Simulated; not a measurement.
AlIr (rock salt, Fm-3m), a = 4.999 Å, b = 4.999 Å, c = 4.999 Å, α = 90.00°, β = 90.00°, γ = 90.00°; the cell used has 2 atoms.

Relaxed with PBEsol.

Decompose the optical modes at the zone centre into irreducible representations, and say which are infrared and Raman allowed.

Point group m-3m: Γ_opt = T1u. Infrared: T1u. Raman: none.

Assign frequencies (DFPT, PBEsol (plane waves, PAW)).

T1u 278 cm⁻¹.

The start of the workflow was typed in or built on a structure type; neither database checked (COD, Materials Project) lists it. Its standing as an ambient phase is unchecked. Symmetry was held in the PBEsol relaxation. At this level the phase is mechanically unstable. The run is not spin-polarised. As this level gives no gap, phonon frequencies hold no LO–TO term and depend on the k-mesh and smearing (Fermi–Dirac, 0.1 eV here). Scalar-relativistic: spin–orbit coupling is off unless named, which matters more the heavier the elements.

Potentials: the earlier of the program's two PAW sets. The files were generated under PBE; for other functionals the program regenerates the frozen cores, and for LDA and PBEsol the local potential too.
